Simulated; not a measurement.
hypothetical PdGe (rock salt)

```yaml
crystal:
  lattice:
    - [0.00000, 5.12826, 5.12826]
    - [2.56413, 2.56413, 5.12826]
    - [2.56413, 2.56413, 0.00000]
  atoms:
    - { symbol: Ge, position: [0.00000, 0.00000, 0.00000] }
    - { symbol: Ge, position: [0.50000, 0.00000, 0.00000] }
    - { symbol: Pd, position: [0.00000, 0.50000, 0.50000] }
    - { symbol: Pd, position: [0.50000, 0.50000, 0.50000] }
```

The atoms are displaced by Q × the pattern below (from a DFPT mode at X = (0.5, 0.5, 0.0), largest move 1; Q in Å), at fixed cell. (q is in reciprocal vectors of the primitive cell; the cell shown is doubled to hold the pattern.)

```
atom      x      y       z
----  -----  -----  ------
Ge1   0.000  0.000   1.000
Ge2   0.000  0.000  -1.000
Pd3   0.000  0.000   0.759
Pd4   0.000  0.000  -0.759
```

Level of theory: PBEsol (plane waves to 420 eV, PAW, scalar-relativistic). k mesh 16×16×16 (Γ-centred), Fermi-Dirac smearing 0.05 eV. E stands for the smeared free energy. With partly filled bands, energies and forces of such displacements shift with the k mesh and the smearing. PdGe is run without spin polarisation. PdGe was placed on the rocksalt prototype; in this space group it isn't among the measured cells at hand, so it is a hypothetical phase, unless it forms under other conditions; the measured ambient cells at hand have space group No. 62. PdGe was relaxed with its symmetry unable to fall. ΔE is measured from the undisplaced structure. The last digit holds for this mesh only.

```csv
Q (Å),ΔE (meV/cell)
-0.660,-560.1
-0.550,-854.4
-0.440,-935.7
-0.330,withheld
-0.220,-468.5
-0.110,-146.6
0.000,0.0
0.110,-146.6
0.220,-468.5
0.330,withheld
0.440,-935.7
0.550,-854.4
0.660,-560.1
```

Task: Fit an even polynomial form (powers 2, 4, 6) to the given rows and predict ΔE at Q = -0.330.

Result: Least squares on the 11 given rows: ΔE = (-11040)·Q² + (38620)·Q⁴ + (-37300)·Q⁶, in meV/cell with Q in Å; root-mean-square residual 17.36 meV/cell. At -0.330 the fit gives -792.4 meV/cell; the calculation gives -781.9 meV/cell, so the interpolation is off by -10.5 (-1.3 %). The quadratic term alone would give -1202.3 meV/cell: it is negative, as the undisplaced cell is unstable along this move.

(A displaced cell: forces are minus the slopes of the energy, force constants its curvatures, and phonons follow from these.)
